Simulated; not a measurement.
Y2NTe2:
```
CELL_PARAMETERS angstrom
      3.67845     0.00000     0.00000
     -1.83922     3.18563     0.00000
      0.00000     0.00000    40.00000
ATOMIC_POSITIONS crystal
  Te 0.33333 0.66667 0.41196
  Y  0.66667 0.33333 0.46666
  N  0.00000 0.00000 0.50000
  Y  0.33333 0.66667 0.53334
  Te 0.66667 0.33333 0.58804
```
Free-standing layer in the xy plane with vacuum along z and no interaction between images.

Relaxed with r²SCAN+D4. Special points in fractions of this cell's reciprocal vectors: Γ (0.000, 0.000, 0.000); M (0.500, 0.000, 0.000); K (0.333, 0.333, 0.000).

List the band energies nearest the Fermi level at these points for DFT-r²SCAN+D4 with PAW potentials.

In eV from the Fermi level; about four levels below and three above (degenerate sets whole), none deeper than 8.9 eV; points with the same levels are listed once.

| k | below | above |
|---|---|---|
| Γ | -3.35 -3.35 -3.21 -2.10 | 0.76 0.76 1.27 1.27 |
| M | -1.80 -0.39 -0.25 -0.24 | 2.59 3.96 4.04 |
| K | -2.82 -2.82 -1.92 -1.92 | 2.23 2.23 2.31 |

Space group P-3m1 (M2XT2 MXene (fcc sites)-type). The layer was typed in or built on a layer type; whether it exists free-standing was not checked. The cell was relaxed with r²SCAN+D4 under the symmetry of its start; its stability against distortions is not shown here. The workflow began spin-polarised and lost its moments. Spin–orbit coupling is left out wherever it is not named.

Potentials: the later of the program's two PAW sets.
